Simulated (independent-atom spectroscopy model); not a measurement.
## Angle-resolved photoemission from 1.2 nm PbS on Si

Simulated: angle-resolved photoelectron peak ratio of a uniform film on a substrate, with effective attenuation lengths from TPP-2M inelastic mean free paths (nominal band gaps) corrected for elastic scattering by the single-scattering albedo, Dirac-Hartree-Slater cross sections, magic-angle geometry in the dipole approximation. Angles are from the surface normal. Film PbS (6.81 g/cm³) on Si (2.33 g/cm³), photon energy 5414.7 eV, peaks Pb 3d5/2 (film) and Si 1s (substrate).

Attenuation lengths: 4.42 nm for the film peak in the film, 5.26 nm for the substrate peak in the film and 6.42 nm in the substrate.

The ratio is R = R∞·[1 − exp(−d/(L_f cos θ))]/exp(−d/(L_s cos θ)), with L_f and L_s the first two lengths and R∞ = 1.476 the ratio of the bulk signals, which holds the third.

| emission angle (°) | film/substrate ratio |
| --- | --- |
| 0 | 0.441 |
| 10 | 0.449 |
| 20 | 0.472 |
| 30 | 0.517 |
| 40 | 0.594 |
| 45 | 0.650 |
| 50 | 0.726 |
| 55 | 0.829 |
